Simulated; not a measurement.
Relaxed-ion elastic tensor of Nb₂O₅ in space group C2/c (No. 15; Nb on 8f, O on 8f, O on 4e, O on 8f) in GPa (Voigt order), plane-wave PAW PBEsol; density 5.25 g/cm³, 12.00 Å³ per atom.

```
  283   92.8   79.7    0.0  -25.9    0.0
 92.8    194   75.0    0.0  -22.1    0.0
 79.7   75.0    167    0.0  -30.7    0.0
  0.0    0.0    0.0   85.4    0.0  -11.7
-25.9  -22.1  -30.7    0.0   47.9    0.0
  0.0    0.0    0.0  -11.7    0.0   51.6
```

**Question.** Is the crystal mechanically stable?

**Answer.** Yes: the smallest eigenvalue of C is 40.2 GPa.

**Question.** Work out the Voigt, Reuss and Hill averages.

**Answer.** K_V = 127, K_R = 105, K_H = 116; G_V = 63.4, G_R = 56.3, G_H = 59.8 GPa.

**Question.** Give Young's modulus, Poisson's ratio, Pugh's ratio and the universal anisotropy index.

**Answer.** E = 9KG/(3K + G) = 153 GPa; ν = 0.28; K/G = 1.93 (ductile by the Pugh limit of 1.75); A_U = 5G_V/G_R + K_V/K_R − 6 = 0.85.

**Question.** Estimate the sound speeds and the Debye temperature.

**Answer.** v_l = √((K + 4G/3)/ρ) = 6100 m/s, v_t = √(G/ρ) = 3380 m/s, mean 3760 m/s; Θ = (h/k)(3n/4πV)^(1/3) v_m = 489 K.

**Question.** How much does each axis shrink under pressure?

**Answer.** Linear compressibilities β_i = Σ_j S_ij (j = 1 to 3): x 1.7, y 3.1, z 4.8 per TPa.

The first step of the workflow began from a Materials Project structure, measured or hypothetical; the Crystallography Open Database files this formula in space group No. 15, but the cells were not matched. Its standing as an ambient phase is unchecked. The cell was relaxed with PBEsol under the symmetry of its start; whether a distortion lowers the energy is not shown. The run is not spin-polarised.

Potentials: the earlier of the program's two PAW sets. The files were generated under PBE; for other functionals the program regenerates the frozen cores, and for LDA and PBEsol the local potential too.
